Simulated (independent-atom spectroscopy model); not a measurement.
# Cd₂SiO₄: X-ray fluorescence

Material: Cd₂SiO₄, density 5.965 g/cm³ (from a DFT-relaxed cell). Calculated with the Sherman equation for a thick sample under monochromatic light: primary fluorescence only, ideal detector. Only a fixed set of main lines is modelled (Kα, Kβ; from Sc Lℓ, Lη, Lα, Lβ1-4,6,15, Lγ1-3; from Gd Mα and Mβ, which are rough), and Siegbahn partners within 80 eV are merged at their weighted mean. Lines under 1 keV or 0.3 % are left out.

Input settings:

```yaml
task: "xrf"
elements: ["Cd", "Si", "O"]
counts: [2, 1, 4]
density: 5.965   # g/cm^3
photon_energy: 59.54   # keV
incidence_angle: 45   # deg
take_off_angle: 45   # deg
```

Conditions: 59.54 keV photons, incidence 45°, take-off 45° from the surface.

| energy (keV) | assignment | relative intensity | depth (μm) |
| --- | --- | --- | --- |
| 22.984 | Cd Kα2 | 52.4 | 84 |
| 23.174 | Cd Kα1 | 100.0 | 85 |
| 26.083 | Cd Kβ1,3 | 33.9 | 100 |
| 26.644 | Cd Kβ2 | 6.2 | 110 |

The depth is the 1/e sampling depth of each line in this geometry.

No peak is listed for Si, O: its lines are not excited, lie outside the range or fall under the cut.
